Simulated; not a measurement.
**Question.** LiNbO3 in space group R3c (No. 161; Li on 6a, Nb on 6a, O on 18b) is relaxed with plane-wave PAW PBEsol. What lattice parameters of the conventional cell result?

**Answer.** a = 5.134 Å, c = 13.827 Å.

**Question.** Give the free coordinates with the occupied sites.

**Answer.** In one choice of origin and axes:

| atom | site | symmetry | x | y | z |
|---|---|---|---|---|---|
| Li | 6a | 3. | 0.0000 | 0.0000 | 0.2067 |
| Nb | 6a | 3. | 0.0000 | 0.0000 | 0.4891 |
| O | 18b | 1 | 0.0107 | 0.3799 | 0.2583 |

**Question.** Is it a metal or does it have a gap at this level?

**Answer.** A gap of 3.51 eV, indirect.

The PBEsol relaxation kept the symmetry of its start. No spin polarisation was allowed. Scalar-relativistic: spin–orbit coupling is off unless named, which matters more the heavier the elements.

Potentials: the earlier of the program's two PAW sets. The files were generated under PBE; for other functionals the program regenerates the frozen cores, and for LDA and PBEsol the local potential too.
